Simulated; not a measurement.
AlN (rock salt, Fm-3m), DFT-PBEsol with PAW potentials, all energies at zero smearing, with the estimated change up to a 700 eV cutoff added, with one set of potentials and settings (totals compare only within such a set). Cell of 2 atoms (1 Al, 1 N): -905.760 eV.

| element | reference phase | E (eV/atom) |
|---|---|---|
| Al | Fm-3m, 1 atoms in the cell | -524.5512 |
| N | Pa-3, 8 atoms in the cell | -378.4910 |

Formation energy per atom, worked out: (-905.760 − 1×(-524.5512) − 1×(-378.4910))/2 = -1.359 eV/atom (-131 kJ per mol of atoms), at 0 K, without zero-point energy or fitted corrections.

This is a known high-pressure phase of the composition, computed here at zero pressure and temperature. The cell was relaxed with PBEsol under the symmetry of its start; its stability against distortions is not shown here. The volume moved by -16 % from the start of the relaxation. The references are the lowest solids computed at this level, not always the standard phases (solids in place of the gases).

Potentials: the earlier of the program's two PAW sets. The files were generated under PBE; for other functionals the program regenerates the frozen cores, and for LDA and PBEsol the local potential too.
